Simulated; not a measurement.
Al$_{2}$HgSe$_{4}$:
```
CELL_PARAMETERS angstrom
     -2.86485     2.86485     5.38746
      2.86485    -2.86485     5.38746
      2.86485     2.86485    -5.38746
ATOMIC_POSITIONS crystal
  Al 0.25000 0.75000 0.50000
  Al 0.50000 0.50000 0.00000
  Hg 0.00000 0.00000 0.00000
  Se 0.12065 0.58266 0.98355
  Se 0.41734 0.40088 0.53799
  Se 0.59912 0.13711 0.01645
  Se 0.86289 0.87935 0.46201
```

Cartesian axes are those of the cell as given.

Give the proper piezoelectric stress tensor with relaxed ions from PBEsol (plane waves, PAW).

In C/m², rows x, y, z, Voigt columns; mesh uncertainty up to 0.00.
```
 0.00   0.00   0.00   0.22   0.10   0.00
 0.00   0.00   0.00  -0.10   0.22   0.00
 0.04  -0.04   0.00   0.00   0.00   0.18
```

The elastic tensor of the same run (GPa):

```
53.3  23.9  30.6   0.0   0.0  -0.6
23.9  53.3  30.6   0.0   0.0   0.6
30.6  30.6  53.7   0.0   0.0   0.0
 0.0   0.0   0.0  29.7   0.0   0.0
 0.0   0.0   0.0   0.0  29.7   0.0
-0.6   0.6   0.0   0.0   0.0  26.0
```

Convert to strain constants d = e·S.

In pC/N:
```
 0.0   0.0   0.0   7.4   3.2   0.0
 0.0   0.0   0.0  -3.2   7.4   0.0
 1.5  -1.5   0.0   0.0   0.0   7.1
```

Space group I-4. The first step of the workflow began from a Materials Project structure, measured or hypothetical; the Crystallography Open Database files this formula in space group No. 82, but the cells were not matched. Whether it is the stable phase at ambient conditions was not checked. The cell was relaxed with PBEsol under the symmetry of its start; its stability against distortions is not shown here. Spin–orbit coupling is left out wherever it is not named.

Potentials: the later of the program's two PAW sets.
